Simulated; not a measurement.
Al4C3 (R-3m), relaxed with LDA (plane waves, PAW): a = 3.3118 Å, b = 3.3118 Å, c = 24.7714 Å, α = 90.00°, β = 90.00°, γ = 120.00°.

```
Quantity                         Value
-------------------------------  -----
gap (eV)                          1.31
ΔH_f (eV/atom)                   -0.14
B₀ by P(V) fit (GPa)               172
electron conductivity mass (mₑ)   0.35
```

Task: The same phase is relaxed and computed with r²SCAN in the same code. What are the cell and these values now?

Result: a = b = 3.3371 Å, c = 24.9475 Å, α = β = 90.00°, γ = 120.00°.

- gap (eV): 1.71
- ΔH_f (eV/atom): -0.22
- B₀ by P(V) fit (GPa): 171
- electron conductivity mass (mₑ): 0.35

Standing as an ambient phase not checked: Al4C3, R-3m (Al on 6c, Al on 6c, C on 6c, C on 3a). All cells were relaxed under the symmetry of their starts (and spin orders); stability against distortions was not tested throughout.

Potentials: the later of the program's two PAW sets.

The program is a plane-wave DFT code.

Formation energies count from the lowest solids of the elements computed at the same level, not from gases.
